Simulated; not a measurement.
Unnamed-code input:

Unnamed-code input:
```yaml
crystal:
  lattice:
    - [2.9762932139, 0.0, 0.0]
    - [0.0, 2.9762932139, 0.0]
    - [0.0, 0.0, 2.9762932139]
  atoms:
    - { symbol: Al, position: [0.0, 0.0, 0.0] }
    - { symbol: Ru, position: [0.5, 0.5, 0.5] }
kpoints:
  mp_grid: { grid: [14, 14, 14] }
  band_path:
    path:
      - [[0.0, 0.0, 0.0], [0.0, 0.5, 0.0], [0.5, 0.5, 0.0], [0.0, 0.0, 0.0], [0.5, 0.5, 0.5], [0.0, 0.5, 0.0]]  # Γ-X-M-Γ-R-X
      - [[0.5, 0.5, 0.5], [0.5, 0.5, 0.0]]  # R-M
    npoints: 18
basis: { xc_grid: 2 }
hamiltonian:
  xc: pbesol
  pseudopotentials: { kind: paw }
scf:
  n_extra_bands: 8
  convergence: { dr2_threshold: 0.0000000001 }
  occupations: { method: gaussian, width: 0.1 }
checkpoint: { write: metal.run }
output:
  forces: true
  stress: true
  eigenvalues: true
  cutoff_correction: 700 eV
  dos:
    e_range: [-15.0, 12.0]
    de: 0.05
    nscf_kmesh: { grid: [21, 21, 21] }
    projected: { site_lists: { cell: [Al, Ru] } }
```

Output (shortened):

```
Pseudopotentials: kind: paw
Pseudopotential: Al, paw, valence charge 3
Pseudopotential: Ru, paw, valence charge 16
Functional definition: PBEsol
Crystal: 2 atoms, lattice volume = 26.365 Å³
Basis set: ecut = 420 eV, 485 PW (Γ), exchange–correlation on 40×40×40 points (8 copies of the dense FFT grid, shifted against one another)
Bands: 18, of which v1, the nominal top of the filled ones, is band 10 counted from 1 (9 counted from 0)
Symmetry: 48 space group operations
Space group: Pm-3m (ITA 221), of the structure as read, at distance tolerance 3.0e-5 Å
k-points: 120 of 2744
PAW frozen core: Al, regenerated for the run's functional, and the local potential with it
PAW frozen core: Ru, regenerated for the run's functional, and the local potential with it
Initial wavefunctions: pseudopotential atomic-orbital guess
Eigensolver: davidson
Functional: x = pbesol(κ = 0.804, μ = 0.12345679012345678), c = pbesol(β = 0.046)
SCF iter   1: F=—  HF=-6342.310922 eV  |F-HF|=—  |Δ(HF+E_count)|=         —  Δρ=9.19e-3  dr2=2.43e-2  ethr=1.77e-3  ⟨swp⟩=5.0  Hψ=11632  notcnv=0  defer=64
all-band conjugate gradients solve this SCF's bands
preconditioner: auto → none
SCF iter   2: F=—  HF=-6342.307350 eV  |F-HF|=—  |Δ(HF+E_count)|=   3.57e-3  Δρ=5.31e-3  dr2=9.24e-3  ethr=1.28e-4  ⟨swp⟩=1.0  Hψ=3125  notcnv=0  defer=77
SCF iter   3: F=—  HF=-6342.305326 eV  |F-HF|=—  |Δ(HF+E_count)|=   2.02e-3  Δρ=6.37e-4  dr2=1.09e-4  ethr=4.86e-5  ⟨swp⟩=1.9  Hψ=2412  notcnv=0  defer=77
SCF iter   4: F=—  HF=-6342.305302 eV  |F-HF|=—  |Δ(HF+E_count)|=   2.33e-5  Δρ=1.26e-4  dr2=3.20e-6  ethr=5.74e-7  ⟨swp⟩=2.0  Hψ=2461  notcnv=0  defer=77
SCF iter   5: F=—  HF=-6342.305227 eV  |F-HF|=—  |Δ(HF+E_count)|=   7.51e-5  Δρ=1.13e-5  dr2=2.49e-8  ethr=1.68e-8  ⟨swp⟩=2.4  Hψ=2793  notcnv=0  defer=77
SCF iter   6: F=—  HF=-6342.305227 eV  |F-HF|=—  |Δ(HF+E_count)|=   7.13e-7  Δρ=1.01e-6  dr2=6.21e-11  ethr=1.00e-12  ⟨swp⟩=7.3  Hψ=10516  notcnv=0
SCF iter   7: F=-6342.305227 eV  HF=-6342.305227 eV  |F-HF|=9.09e-13  |Δ(HF+E_count)|=  1.36e-11  Δρ=1.33e-7  dr2=7.01e-13  ethr=1.00e-12  ⟨swp⟩=2.6  Hψ=5712  notcnv=0
SCF 1 converged in 7 iterations: F = -6342.305227 eV  dr2 = 7.01e-13
NSCF: frozen V_eff on 110 k-points
NSCF: frozen V_eff on 286 k-points
SCF converged after 7 iterations
Free energy (F): -6342.305227 eV
Harris-Foulkes:  -6342.305227 eV  (|F-HF|=9.09e-13)
Internal energy: -6342.295938 eV  (E = F + TS)
E sigma→0 (E₀):  -6342.300582 eV
Entropy (-TS):   -0.009288 eV (-4.644 meV/atom)
Estimated correction to a cutoff of 700 eV: -0.002445 eV
Fermi energy:    16.290288 eV
--- Per-component energies (eV) ---
  E_band       = -116.602941
  E_kinetic    = 543.853906
  E_local      = -1784.330030  (includes V_loc(G=0)·N_el)
  E_nonlocal   = 356.646704
  E_hartree    = 632.790744
  E_xc         = -231.026164
  E_vxc        = -270.633754  (∫ρ·V_xc dr)
  E_paw        = -3855.420382  (= ΣΔE_a)
  E_vpaw       = -227.721065  (= ΣTr[D̂ρ^β])
  E_aug_tail   = -0.000192  (compensation charges beyond the density's cutoff)
  E_ewald      = -2005.082960
  E_core_change = 0.272435  (= ΣΔE_core)
  E_smearing   = -0.009288  (= −TS)
  E_closure    = 0.000000  (closes the sum)
  Σ components = -6342.305227   (vs F -6342.305227, Δ=0.00e0)
  [band-id]    e_kinetic+e_local+e_nonlocal+2·e_hartree+e_vxc+e_vpaw+e_augmentation_tail = -116.602943   (vs E_band -116.602941, Δ=-1.99e-6)
--- Forces (eV/Å), atoms counted from 1 ---
  atom   1  Al     0.00000000     0.00000000     0.00000000
  atom   2  Ru     0.00000000     0.00000000     0.00000000
  max |Σ_I F_I| component: 0.0 eV/Å
--- Stress (GPa, compression-positive) ---
        0.000414       0.000000       0.000000
        0.000000       0.000414       0.000000
        0.000000       0.000000       0.000414
  P = ⅓ Tr σ = 0.0004 GPa (0.004 kbar)
  The stress holds the Pulay correction. Without it, at fixed plane waves, as pw.x and ABINIT print it: P = -0.0511 GPa
  The stress includes an estimate of the error left by incomplete SCF convergence (largest component  0.0000 GPa; it does not cover the PAW one-centre terms).
--- Band table (eV; the first three rows and the last of 120) ---
  k-point 0: bands = ["-55.4353", "-25.4053", "-25.4053", "-25.4053", "6.5302", "12.6180", "12.6180", "16.4870", "16.4870", "16.4870", "22.4316", "22.4316", "22.4316", "27.3380", "27.3380", "31.6566", "35.9603", "35.9603"]
  k-point 1: bands = ["-55.4345", "-25.4165", "-25.4043", "-25.4043", "6.6295", "12.6532", "12.6545", "16.3601", "16.3601", "16.4995", "21.9481", "22.6323", "22.6323", "27.1065", "27.7252", "31.9632", "35.6067", "35.6067"]
  k-point 2: bands = ["-55.4321", "-25.4478", "-25.4017", "-25.4017", "6.9227", "12.7359", "12.7543", "16.0370", "16.0370", "16.5348", "20.9222", "23.1773", "23.1773", "26.5053", "28.4268", "32.9249", "34.6742", "34.6742"]
  k-point 119: bands = ["-55.3854", "-25.5760", "-25.5760", "-25.5760", "11.5758", "11.5758", "11.5758", "17.9575", "17.9575", "18.9824", "20.4281", "20.4281", "20.4281", "25.0055", "25.0055", "25.0055", "28.3641", "41.9373"]
  band table: 18 of 18 bands, residual norms ≤ 1.0e-3 eV
```

Cost: around 4 core-seconds (rough) on shared cores.

Symmetry was held in the PBEsol relaxation; phonons on a q-mesh show no instability. The run is not spin-polarised. Scalar-relativistic: spin–orbit coupling is off unless named, which matters more the heavier the elements.

Potentials: the later of the program's two PAW sets.

The unnamed code is a plane-wave DFT program.
